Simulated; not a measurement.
According to DFT-PBEsol with PAW potentials, SrTiO3 in the tetragonal phase (I4/mcm; Sr on 4b, Ti on 4c, O on 8h, O on 4a) relaxes to a = 5.487 Å, c = 7.808 Å. Ti has 6 nearest neighbours from 1.95 Å (octahedral). Against the elements it lies at -310 kJ/mol of atoms, with no fitted shifts.

The Kohn–Sham gap is 1.97 eV (smallest direct gap 1.98 eV). The valence maximum lies on the Γ–X line, 27 % of the way from Γ and the conduction minimum at Γ. HSE06 on the same cell gives 3.47 eV. Gap from PBEsol with spin–orbit coupling: 1.96 eV.

An equation-of-state fit gives a bulk modulus of 182 GPa. Perturbation theory gives ε∞ = 6.31 (xx = yy), 6.35 (zz). Born charges are Sr +2.54, Ti +7.27, O -3.27 to -3.26 e. Without the LO–TO term the highest mode at Γ lies at 820 cm^-1.

The workflow started from a Materials Project entry (that database holds measured and hypothetical structures alike); the Crystallography Open Database files this formula in space group No. 140, but the cells were not matched. It is not the phase usual at ambient conditions (space group No. 221). Symmetry was held in the PBEsol relaxation. At this level the phase is dynamically unstable (imaginary phonons). The run is not spin-polarised. The references are the lowest solids computed at this level, not always the standard phases (solids in place of the gases). Scalar-relativistic: spin–orbit coupling is off unless named, which matters more the heavier the elements.

Potentials: the later of the program's two PAW sets.
